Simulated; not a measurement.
Values for one crystal, relaxed and computed with DFT-PBEsol with PAW potentials; other levels are named.

- Volume per atom = 11.51 Å³
- Electronic character = metallic (no gap)
- Poisson's ratio = 0.26
- Formation energy from the elements (no fitted shifts) = -0.35 eV/atom
- Mechanical stability = stable (all eigenvalues of C positive)
- Young's modulus = 270 GPa
- Hill bulk and shear moduli = 189 and 107 GPa

### Question
Pick the material that matches.
A) TiPt3, Cu3Au type
B) NbIr, L1₀ or tetragonal B2
C) InAg3, Cu3Au type
D) AlFe, CsCl type

### Answer
D, AlFe, CsCl type

Space group Pm-3m (CsCl type). The PBEsol relaxation kept the symmetry of its start. Magnetic state: ferromagnetic, chosen from 3 collinear starts compared on coarse meshes (ties went to the first, and starts can fall back to one state), not a proven ground state. As this level gives no gap, shear constants depend on the k-mesh and smearing (Fermi–Dirac, 0.1 eV here). The references are the lowest solids computed at this level, not always the standard phases.

Potentials: the later of the program's two PAW sets.
